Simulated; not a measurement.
## H in TiOs

These are results of an electronic-structure code, DFT PBE, scalar-relativistic, plane waves, PAW, not measurements.

Plane waves to 420 eV, a k mesh through Γ of 12×12×12 on the computed 2-atom cell and Gaussian smearing (0.10 eV); no spin polarisation for the host; each changed cell takes a mesh and smearing chosen by its own gap and starts from the host's moments or customary ones, or runs without spin. Cells and atoms are relaxed to the nearest stationary point that keeps the symmetry of their start (forces under 0.02 to 0.04 eV/Å, stress under 0.1 to 0.2 GPa); energies are at zero smearing, without zero-point or thermal terms.

Relaxed host (gap on the mesh 0 eV):

```
CELL_PARAMETERS angstrom
3.09451 0.00000 0.00000
0.00000 3.09451 0.00000
0.00000 0.00000 3.09451
ATOMIC_POSITIONS crystal
Ti 0.50000 0.50000 0.50000
Os 0.00000 0.00000 0.00000
```

Cases: (1) 1 H in a 2×2×1 repeat of the cell, at (0.000 0.028 0.500) in fractions of that repeat, 1.56 Å from the nearest atom of the relaxed host.

Q: Give the energy per H taken from half an H2 molecule (negative: uptake is favourable), the swelling and the final surroundings.

A:
```tsv
case	formula	energy per H (eV)	ΔV (%)	principal strains (%)	nearest host atoms of the first H	gap (eV)
1	Ti4HOs4	0.96	+2.6	+1.5 +0.9 +0.2	4 (OsTi) from 1.75 Å	0
```

Each ion keeps what symmetry its start has, so a lower place off a symmetric site can be missed, above all for H.

Relaxed structure of case 1:

```xyz
9
Lattice="6.2808 0.0000 0.0000 0.0000 6.2463 0.0000 0.0000 0.0000 3.1010" Properties=species:S:1:pos:R:3 pbc="T T T"
Ti    1.6432    1.5467    1.5505
Ti    1.5938    4.5958    1.5505
Ti    4.6376    1.5467    1.5505
Ti    4.6870    4.5958    1.5505
Os    3.1404   -0.0686    0.0000
Os    3.1404    3.0770    0.0000
Os    0.0000   -0.1302    0.0000
Os    0.0000    3.0642    0.0000
H     0.0000    0.6850    1.5505
```

Spin-orbit coupling is left out.

Cost: 2 runs of about 3.2 core-minutes in all, on Intel Xeon Platinum 8488C (Sapphire Rapids) (shared hosts).